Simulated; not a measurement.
Data:

LaNiO3:
```cif
data_La6Ni6O18
_chemical_formula_sum 'La6 Ni6 O18'
_space_group_name_H-M_alt 'R-3c :H'
_space_group_IT_number 167
_space_group_name_Hall '-R 3 2"c'
_cell_length_a 5.40786
_cell_length_b 5.40786
_cell_length_c 12.94942
_cell_angle_alpha 90.000
_cell_angle_beta 90.000
_cell_angle_gamma 120.000
loop_
_atom_site_label
_atom_site_type_symbol
_atom_site_symmetry_multiplicity
_atom_site_Wyckoff_symbol
_atom_site_fract_x
_atom_site_fract_y
_atom_site_fract_z
_atom_site_occupancy
La1 La 6 a 0.00000 0.00000 0.25000 1
Ni1 Ni 6 b 0.00000 0.00000 0.00000 1
O1 O 18 e 0.54792 0.54792 0.25000 1
```
(The calculation used a cell of 10 atoms; values per cell refer to that cell.)

This is the PBEsol-relaxed structure.

Question: All from PBEsol (plane waves, PAW), unless another level is named. Estimate the electronic character.

Answer: metallic (no gap).

Question: Predict the density of states at the Fermi level.

Answer: 0.40 states/eV per atom (mean over ±0.08 eV).

Question: And the formation energy from the elements (no fitted shifts)?

Answer: -2.21 eV/atom.

Question: Predict the gap with spin–orbit coupling.

Answer: none (metallic).

The workflow started from a Materials Project entry (that database holds measured and hypothetical structures alike); the Crystallography Open Database files this formula in space group No. 167, but the cells were not matched. Whether it is the stable phase at ambient conditions was not checked. Symmetry was held in the PBEsol relaxation; whether a distortion lowers the energy is not shown. The workflow began spin-polarised and lost its moments. No Hubbard U is applied. The compound may be a true metal, but semilocal functionals without U, or a wrong spin order, can also close a gap. The references are the lowest solids computed at this level, not always the standard phases (solids in place of the gases). Spin–orbit coupling is left out wherever it is not named.

Potentials: the earlier of the program's two PAW sets. The files were generated under PBE; for other functionals the program regenerates the frozen cores, and for LDA and PBEsol the local potential too.
